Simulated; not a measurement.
Te₂Pt (P-3m1), relaxed with LDA (plane waves, PAW): a = 4.020 Å, b = 4.020 Å, c = 5.091 Å, α = 90.00°, β = 90.00°, γ = 120.00°.

| Property | Result |
|---|---|
| ΔH_f (eV/atom) | -0.42 |
| B₀ by P(V) fit (GPa) | 62.7 |

### Question
The same phase is relaxed and computed with PBE+D3(BJ) in the same code. What are the cell and these values now?

### Answer
a = 4.053 Å, b = 4.053 Å, c = 5.090 Å, α = 90.00°, β = 90.00°, γ = 120.00°.

* **ΔH_f (eV/atom)**: -0.39
* **B₀ by P(V) fit (GPa)**: 63.9

Weakly bound layers, chains or molecules computed without a dispersion correction, so cells and soft constants are ill determined: Te2Pt, P-3m1 (Te on 2d, Pt on 1a) with LDA. All cells were relaxed under the symmetry of their starts (and spin orders); stability against distortions was not tested throughout. Rows with no word on spin ran without spin polarisation. Spin–orbit coupling is left out wherever it is not named.

Potentials: the earlier of the program's two PAW sets. The files were generated under PBE; for other functionals the program regenerates the frozen cores, and for LDA and PBEsol the local potential too.

The program is a plane-wave DFT code.

Formation energies count from the lowest solids of the elements computed at the same level, not from gases.
